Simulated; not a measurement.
TaAgO$_{3}$:
```xyz
10
Lattice="2.7385 1.5811 4.6012 -2.7385 1.5811 4.6012 0.0000 -3.1621 4.6012" Properties=species:S:1:pos:R:3 pbc="T T T"
Ta     0.0000     0.0000     0.0000
Ta     0.0000     0.0000     6.9019
Ag     0.0000     0.0000    10.3528
Ag     0.0000     0.0000     3.4509
O      0.3717     1.5811     8.0522
O     -0.3717    -1.5811     5.7515
O     -1.5551    -0.4687     8.0522
O      1.5551     0.4687     5.7515
O      1.1834    -1.1124     8.0522
O     -1.1834     1.1124     5.7515
```

Relaxed with PBEsol. Special points in fractions of this cell's reciprocal vectors: Γ (0.000, 0.000, 0.000); T (0.500, 0.500, 0.500); H2 (0.755, 0.245, 0.500); H0 (0.500, -0.245, 0.245); L (0.500, 0.000, 0.000); S0 (0.373, -0.373, 0.000); S2 (0.627, 0.000, 0.373); F (0.500, 0.000, 0.500).

Question: List the band energies nearest the valence-band maximum at these points for DFT-PBEsol with PAW potentials.

Answer: In eV from the valence-band maximum; about four levels below and three above (degenerate sets whole), none deeper than 8.9 eV; points with the same levels are listed once.

```
k                           below                          above
--  -----------------------------  -----------------------------
Γ   -0.73 -0.73 -0.70 -0.18 -0.18                 1.96 2.02 2.02
T         -0.34 -0.34 -0.34 -0.34  3.37 3.37 4.09 4.09 4.09 4.09
H2        -0.45 -0.45 -0.23 -0.23            3.05 3.05 4.06 4.06
L         -0.38 -0.38 -0.08 -0.08            3.35 3.35 3.85 3.85
S0        -0.53 -0.34 -0.23 -0.15                 2.49 3.62 3.87
F         -0.32 -0.24 -0.12 -0.11                 1.76 3.65 4.03
```

Space group R-3c. The first step of the workflow began from a Materials Project structure, measured or hypothetical; the Crystallography Open Database copy checked does not list it. COD files the formula under space group No. 161, so this cell is another polymorph or a model. Its standing as an ambient phase is unchecked. Symmetry was held in the PBEsol relaxation; phonons on a q-mesh show no instability. The run is not spin-polarised. Spin–orbit coupling is left out wherever it is not named.

Potentials: the later of the program's two PAW sets.
